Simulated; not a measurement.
MgS:
Space group Fm-3m (No. 225); a = b = c = 5.2031 Å, α = β = γ = 90.00°

```tsv
atom	site	symmetry	x	y	z
S	4a	m-3m	0.0000	0.0000	0.0000
Mg	4b	m-3m	0.5000	0.5000	0.5000
```
(The calculation used a cell of 2 atoms; values per cell refer to that cell.)

Relaxed with r²SCAN.

### Question
Decompose the optical modes at the zone centre into irreducible representations, and say which are infrared and Raman allowed.

### Answer
Point group m-3m: Γ_opt = T1u. Infrared: T1u. Raman: none.

### Question
Assign frequencies (DFPT, r²SCAN in a plane-wave PAW code; without the LO–TO term).

### Answer
T1u 237 cm⁻¹.

The r²SCAN relaxation kept the symmetry of its start; phonons on a q-mesh show no instability.

Potentials: the later of the program's two PAW sets.
